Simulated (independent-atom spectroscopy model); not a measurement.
Model calculation of the refractive index n = 1 − δ + i β from Henke atomic scattering factors, independent atoms; the tables cover 30 eV to 30 keV.

The intended calculation: Na₃SmTi₂Nb₂O₁₂, density 4.788 g/cm³, photon energy 929.7 eV.

**Question.** This was typed. What does the program do?

```yaml
formula: Na3SmTi2Nb2O12
density: -4.788   # g/cm3
photon_energy: 929.7   # eV
```

**Answer.** It refuses the input: density must be positive. The density has a minus sign. The sound input gives δ = 8.621e-04 and β = 2.390e-04.
